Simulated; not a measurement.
The relaxed structure here is a generated cell of GaSb: the first start was made by placing the elements on the sites of a structure type, and the end was not matched to a known phase here, so it may be hypothetical. Known forms of GaSb include space group No. 216.

A relaxed structure of GaSb. Space group P4/mmm (No. 123), AFLOW prototype AB_tP2_123_a_d (L1_0, as in CuAu). Level of theory: PBEsol (plane waves to 420 eV, PAW, scalar-relativistic).

Space group P4/mmm (No. 123); a = b = 3.142 Å, c = 4.708 Å, α = β = γ = 90.00°

```tsv
atom	site	symmetry	x	y	z
Ga	1d	4/mmm	0.5000	0.5000	0.5000
Sb	1a	4/mmm	0.0000	0.0000	0.0000
```

```yaml
volume_per_atom: 23.24 Å³
band_gap: no gap (metallic)
Density of states at the Fermi level: about 0.41 states/eV/atom (0.05 eV Fermi–Dirac broadening, 15×15×10 k-mesh)
shortest_distances: Ga–Ga 3.14 Å; Sb–Sb 3.14 Å; Ga–Sb 3.24 Å
k-mesh: 15×15×10
```

No spin polarisation in the result.

The run could not lose the symmetry of its start, so the end can be a saddle point.
